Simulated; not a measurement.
AlN (rock salt, Fm-3m) is relaxed with DFT-PBEsol with PAW potentials. What lattice parameters of the conventional cell result?

a = 4.045 Å.

Is it a metal or does it have a gap at this level?

A gap of 4.55 eV, indirect.

This is a known high-pressure phase of the composition, computed here at zero pressure and temperature. The PBEsol relaxation kept the symmetry of its start; phonons on a q-mesh show no instability.

Potentials: the later of the program's two PAW sets.
